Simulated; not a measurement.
Consider the following.

AlP:
Space group P6₂22 (No. 180); a = b = 3.821 Å, c = 8.632 Å, α = β = 90.00°, γ = 120.00°

```json
[
 {"atom": "Al", "site": "3d", "symmetry": "222", "x": "0.5000", "y": "0.0000", "z": "0.5000"},
 {"atom": "P", "site": "3c", "symmetry": "222", "x": "0.5000", "y": "0.0000", "z": "0.0000"}
]
```

This is the PBEsol-relaxed structure.

Q: All from PBEsol in a plane-wave PAW code, unless another level is named. Estimate the Born charges (a third of the trace).

A: Al +2.70, P -2.70 e.

Q: Predict the electronic dielectric constant ε∞ (DFPT).

A: 12.6 (xx = yy), 14.0 (zz).

Q: Predict the static dielectric constant ε0 (ions relaxed, cell fixed).

A: 21.7 (xx = yy), 18.0 (zz).

Space group P6_222. The start of the workflow was typed in or built on a structure type; neither database checked (COD, Materials Project) lists it. It is not the phase usual at ambient conditions (space group No. 216). Symmetry was held in the PBEsol relaxation; of distortions, only those at the zone centre were tested.

Potentials: the later of the program's two PAW sets.
